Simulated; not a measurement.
Input file for the unnamed code:

Unnamed-code input:
```yaml
crystal:
  lattice:
    - [0.0, 3.2145211839, 3.2145211839]
    - [3.2145211839, 0.0, 3.2145211839]
    - [3.2145211839, 3.2145211839, 0.0]
  atoms:
    - { symbol: Ta, position: [0.25, 0.25, 0.25] }
    - { symbol: Ta, position: [0.75, 0.75, 0.75] }
    - { symbol: Ta, position: [0.5, 0.5, 0.5] }
    - { symbol: Ru, position: [0.0, 0.0, 0.0] }
kpoints:
  mp_grid: { grid: [11, 11, 11] }
  band_path:
    path:
      - [[0.0, 0.0, 0.0], [0.5, 0.0, 0.5], [0.625, 0.25, 0.625]]  # Γ-X-U
      - [[0.375, 0.375, 0.75], [0.0, 0.0, 0.0], [0.5, 0.5, 0.5], [0.5, 0.25, 0.75], [0.5, 0.0, 0.5]]  # K-Γ-L-W-X
    npoints: 18
hamiltonian:
  xc: r2scan
  pseudopotentials: { kind: paw }
scf:
  n_extra_bands: 8
  convergence: { dr2_threshold: 0.0000000001 }
  occupations: { method: gaussian, width: 0.1 }
checkpoint: { write: metal.run }
output:
  forces: true
  stress: true
  eigenvalues: true
  cutoff_correction: 700 eV
  dos:
    e_range: [-15.0, 12.0]
    de: 0.05
    nscf_kmesh: { grid: [17, 17, 17] }
    projected: { site_lists: { cell: [Ru, Ta] } }
```

Output (shortened):

```
Pseudopotentials: kind: paw
Pseudopotential: Ta, paw, valence charge 13
Pseudopotential: Ru, paw, valence charge 16
Functional definition: r2SCAN
Crystal: 4 atoms, lattice volume = 66.432 Å³
Basis set: ecut = 500 eV, 1687 PW (Γ), exchange–correlation on 144×144×144 points (64 copies of the dense FFT grid, shifted against one another)
Bands: 36, of which v1, the nominal top of the filled ones, is band 28 counted from 1 (27 counted from 0)
Symmetry: 48 space group operations
Space group: Fm-3m (ITA 225), of the structure as read, at distance tolerance 4.1e-5 Å
k-points: 56 of 1331
PAW frozen core: Ta, regenerated for the run's functional
PAW frozen core: Ru, regenerated for the run's functional
Initial wavefunctions: pseudopotential atomic-orbital guess
Eigensolver: davidson
Functional: x = r2scan, c = r2scan; τ floored in thin density (d = 2e-4 eV/Å³)
SCF iter   1: F=—  HF=-35724.559597 eV  |F-HF|=—  |Δ(HF+E_count)|=         —  Δρ=1.08e-2  dr2=7.02e-2  dr2_τ=7.98e-2  ethr=1.77e-3  ⟨swp⟩=5.2  Hψ=7205  notcnv=0
all-band conjugate gradients solve this SCF's bands
preconditioner: auto → Kerker (q_TF=auto, 2.644 Å⁻¹)
SCF iter   2: F=—  HF=-35724.620908 eV  |F-HF|=—  |Δ(HF+E_count)|=   6.13e-2  Δρ=6.10e-3  dr2=3.63e-2  dr2_τ=6.56e-3  ethr=1.28e-4  ⟨swp⟩=2.0  Hψ=3980  notcnv=0  defer=64
SCF iter   3: F=—  HF=-35724.618466 eV  |F-HF|=—  |Δ(HF+E_count)|=   2.44e-3  Δρ=3.59e-3  dr2=3.04e-3  dr2_τ=5.02e-4  ethr=6.61e-5  ⟨swp⟩=1.6  Hψ=1889  notcnv=0  defer=64
SCF iter   4: F=—  HF=-35724.619743 eV  |F-HF|=—  |Δ(HF+E_count)|=   1.28e-3  Δρ=4.54e-4  dr2=1.59e-4  dr2_τ=7.17e-5  ethr=5.52e-6  ⟨swp⟩=2.2  Hψ=2997  notcnv=0  defer=64
SCF iter   5: F=—  HF=-35724.619752 eV  |F-HF|=—  |Δ(HF+E_count)|=   8.79e-6  Δρ=1.37e-4  dr2=5.82e-6  dr2_τ=1.29e-6  ethr=2.90e-7  ⟨swp⟩=2.0  Hψ=2823  notcnv=0  defer=64
SCF iter   6: F=—  HF=-35724.619761 eV  |F-HF|=—  |Δ(HF+E_count)|=   8.82e-6  Δρ=4.68e-5  dr2=2.93e-6  dr2_τ=2.38e-7  ethr=1.06e-8  ⟨swp⟩=2.0  Hψ=2472  notcnv=0  defer=64
SCF iter   7: F=—  HF=-35724.619760 eV  |F-HF|=—  |Δ(HF+E_count)|=   7.26e-7  Δρ=8.78e-6  dr2=7.31e-8  dr2_τ=9.30e-9  ethr=5.33e-9  ⟨swp⟩=1.8  Hψ=2087  notcnv=0  defer=64
SCF iter   8: F=—  HF=-35724.619760 eV  |F-HF|=—  |Δ(HF+E_count)|=   2.68e-9  Δρ=1.50e-6  dr2=1.74e-9  dr2_τ=2.77e-10  ethr=1.33e-10  ⟨swp⟩=2.3  Hψ=2666  notcnv=0  defer=64
SCF iter  10: F=-35724.619760 eV  HF=-35724.619760 eV  |F-HF|=7.28e-12  |Δ(HF+E_count)|=  7.28e-12  Δρ=5.68e-8  dr2=2.48e-12  dr2_τ=3.14e-13  ethr=1.00e-12  ⟨swp⟩=8.9  Hψ=7747  notcnv=0
SCF 1 converged in 10 iterations: F = -35724.619760 eV  dr2 = 2.48e-12
NSCF: frozen V_eff on 110 k-points
NSCF: frozen V_eff on 165 k-points
SCF converged after 10 iterations
Free energy (F): -35724.619760 eV
Harris-Foulkes:  -35724.619760 eV  (|F-HF|=7.28e-12)
Internal energy: -35724.609281 eV  (E = F + TS)
E sigma→0 (E₀):  -35724.614520 eV
Entropy (-TS):   -0.010479 eV (-2.620 meV/atom)
Estimated correction to a cutoff of 700 eV: -0.012107 eV
Fermi energy:    20.058097 eV
--- Per-component energies (eV) ---
  E_band       = -420.691159
  E_kinetic    = 1615.803595
  E_local      = -3021.563176  (includes V_loc(G=0)·N_el)
  E_nonlocal   = 387.668087
  E_hartree    = 1034.652167
  E_xc         = -798.425714
  E_vxc        = -934.649768  (∫ρ·V_xc dr)
  E_paw        = -28748.035717  (= ΣΔE_a)
  E_vpaw       = -589.917931  (= ΣTr[D̂ρ^β])
  E_aug_tail   = 0.000330  (compensation charges beyond the density's cutoff)
  E_vtau       = 52.663420  (kinetic-family band-sum trace: ∫τ·v_τ [+ j·A + Jᵃ·Aᵃ] dr)
  E_ewald      = -6192.129056
  E_core_change = -2.579796  (= ΣΔE_core)
  E_smearing   = -0.010479  (= −TS)
  E_closure    = 0.000000  (closes the sum)
  Σ components = -35724.619760   (vs F -35724.619760, Δ=0.00e0)
  [band-id]    e_kinetic+e_local+e_nonlocal+2·e_hartree+e_vxc+e_vpaw+e_augmentation_tail+e_vtau = -420.691109   (vs E_band -420.691159, Δ=4.98e-5)
--- Forces (eV/Å), atoms counted from 1 ---
  atom   1  Ta     0.00000000     0.00000000     0.00000000
  atom   2  Ta     0.00000000     0.00000000     0.00000000
  atom   3  Ta     0.00000000     0.00000000     0.00000000
  atom   4  Ru     0.00000000     0.00000000     0.00000000
  max |Σ_I F_I| component: 9.25e-18 eV/Å
--- Stress (GPa, compression-positive) ---
       -0.000748       0.000000       0.000000
        0.000000      -0.000748       0.000000
        0.000000       0.000000      -0.000748
  P = ⅓ Tr σ = -0.0007 GPa (-0.007 kbar)
  The stress holds the Pulay correction. Without it, at fixed plane waves, as pw.x and ABINIT print it: P = -0.0710 GPa
  The stress includes an estimate of the error left by incomplete SCF convergence (largest component  0.0000 GPa …
--- Band table (eV; the first three rows and the last of 56) ---
  k-point 0: bands = ["-54.9220", "-49.2846", "-49.2341", "-48.4610", "-24.1203", "-24.1203", "-24.1203", "-15.2787", "-15.2787", "-15.2787", "-15.2259", "-15.2259", "-15.2259", "-14.2867", "-14.2867", "-14.2867", "11.4798", "15.0901", "15.0901", "17.1328", "17.1328", "17.1328", "18.1243", "18.1243", "18.1243", "19.9226", "19.9226", "19.9226", "21.2093", "21.2093", "25.0710", "25.0710", "25.4639", "25.4639", "25.7322", "25.7322"]
  k-point 1: bands = ["-54.9220", "-49.2831", "-49.2348", "-48.4619", "-24.1205", "-24.1205", "-24.1203", "-15.3282", "-15.2979", "-15.2979", "-15.2098", "-15.2098", "-15.1671", "-14.2973", "-14.2830", "-14.2830", "11.6280", "15.1831", "15.1831", "16.9394", "17.1031", "17.1031", "18.1109", "18.1428", "18.1428", "19.8581", "19.8581", "20.0165", "21.2267", "21.2267", "24.8451", "24.9816", "24.9816", "25.1571", "25.1571", "25.7733"]
  k-point 2: bands = ["-54.9219", "-49.2789", "-49.2371", "-48.4643", "-24.1209", "-24.1209", "-24.1201", "-15.3684", "-15.3303", "-15.3303", "-15.1858", "-15.1858", "-15.1082", "-14.3190", "-14.2732", "-14.2732", "12.0563", "15.4524", "15.4524", "16.5869", "17.0463", "17.0463", "17.9100", "18.1676", "18.1676", "19.6377", "19.6377", "20.2702", "21.3171", "21.3171", "23.2123", "24.4648", "24.4648", "24.9142", "24.9142", "25.6447"]
  k-point 55: bands = ["-54.9213", "-49.2538", "-49.2526", "-48.4765", "-24.1249", "-24.1213", "-24.1199", "-15.5811", "-15.3733", "-15.2926", "-15.2902", "-15.0123", "-14.9992", "-14.3203", "-14.2861", "-14.2021", "15.0234", "15.3587", "15.3974", "15.7515", "17.2316", "17.6541", "17.8739", "18.2120", "18.8414", "19.0303", "19.2488", "19.3796", "20.6594", "21.5077", "21.8566", "22.2662", "24.1012", "24.3478", "24.4739", "25.1467"]
  band table: 36 of 36 bands, residual norms ≤ 1.0e-3 eV
```

Cost: very roughly 70 core-seconds on shared cores.

The workflow started from a Materials Project entry (that database holds measured and hypothetical structures alike); the Crystallography Open Database copy checked does not list it. With Ta and Ru taken as one species the cell has the higher symmetry Im-3m, so it may be an ordered model of a mixed-site phase. Its standing as an ambient phase is unchecked. The cell was relaxed with r²SCAN under the symmetry of its start; its stability against distortions is not shown here. No spin polarisation was allowed. Spin–orbit coupling is left out wherever it is not named.

Potentials: the later of the program's two PAW sets.

The unnamed code is a plane-wave DFT program.
